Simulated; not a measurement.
Relaxed InI (space group Cmcm):

```yaml
crystal:
  lattice:
    - [2.43565, -6.52063, 0.00000]
    - [2.43565, 6.52063, 0.00000]
    - [0.00000, 0.00000, 4.93259]
  atoms:
    - { symbol: In, position: [0.39417, 0.60583, 0.75000] }
    - { symbol: In, position: [0.60583, 0.39417, 0.25000] }
    - { symbol: I, position: [0.14370, 0.85630, 0.75000] }
    - { symbol: I, position: [0.85630, 0.14370, 0.25000] }
```

In each cell atom 3 (I, nearest neighbour In at 3.266 Å; its periodic images, 4.9 Å or more away, move with it) moves by s·(0.707, 0.707, 0.000) (along Cartesian [110]), the rest being held.

Calculation: PBE (plane waves to 420 eV, PAW, scalar-relativistic). k mesh 6×6×6 (Γ-centred), Fermi-Dirac smearing 0.05 eV. E stands for the smeared free energy. InI was relaxed with its symmetry unable to fall. Spin-orbit coupling is left out, though I is heavy. ΔE is measured from the undisplaced structure.

```
s (Å)   ΔE (meV/cell)
------  -------------
-0.650            303
-0.520            181
-0.390             95
-0.260             39
-0.130              9
0.000               0
0.130               8
0.260              32
0.390              70
0.520             126
0.650             201
```

### Question
What force constant k = d²E/ds² at s = 0 does the table give?

### Answer
1.0 eV/Å². It is the second difference of the nearest points, corrected with the next pair.

### Question
With k = 1.03 eV/Å² from the forces, is the well harmonic out to s = 0.650 Å?

### Answer
½ks² = 217 meV/cell against the computed 201 meV/cell, so the well is softer than harmonic there.

(A displaced cell: forces are minus the slopes of the energy, force constants its curvatures, and phonons follow from these.)
